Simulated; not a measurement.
Relaxed-ion elastic tensor of YP (rock salt, space group No. 225) in GPa (Voigt order), the unnamed program at the PBE level (PAW); density 4.37 g/cm³, 22.79 Å³ per atom.

```
 199  28.9  28.9   0.0   0.0   0.0
28.9   199  28.9   0.0   0.0   0.0
28.9  28.9   199   0.0   0.0   0.0
 0.0   0.0   0.0  46.1   0.0   0.0
 0.0   0.0   0.0   0.0  46.1   0.0
 0.0   0.0   0.0   0.0   0.0  46.1
```

Q: Is the crystal mechanically stable?

A: Yes: the smallest eigenvalue of C is 46.1 GPa.

Q: Work out the Voigt, Reuss and Hill averages.

A: K_V = 85.6, K_R = 85.6, K_H = 85.6; G_V = 61.6, G_R = 56.4, G_H = 59.0 GPa.

Q: Give Young's modulus, Poisson's ratio, Pugh's ratio and the universal anisotropy index.

A: E = 9KG/(3K + G) = 144 GPa; ν = 0.22; K/G = 1.45 (brittle by the Pugh limit of 1.75); A_U = 5G_V/G_R + K_V/K_R − 6 = 0.46.

Q: Estimate the sound speeds and the Debye temperature.

A: v_l = √((K + 4G/3)/ρ) = 6130 m/s, v_t = √(G/ρ) = 3680 m/s, mean 4070 m/s; Θ = (h/k)(3n/4πV)^(1/3) v_m = 427 K.

Q: Give the Zener ratio and Young's modulus along [100], [110] and [111].

A: A = 2C44/(C11 − C12) = 0.54; 1/E = S11 − 2(S11 − S12 − S44/2)Γ with Γ = 0, 1/4, 1/3 gives 191, 130, 117 GPa.

Space group Fm-3m (rock salt). The workflow started from a Materials Project entry (that database holds measured and hypothetical structures alike); the Crystallography Open Database files this formula in space group No. 225, but the cells were not matched. Its standing as an ambient phase is unchecked. The PBE relaxation kept the symmetry of its start; of distortions, only those at the zone centre were tested. The run is not spin-polarised. As this level gives no gap, shear constants depend on the k-mesh and smearing (Fermi–Dirac, 0.1 eV here).

Potentials: the later of the program's two PAW sets.
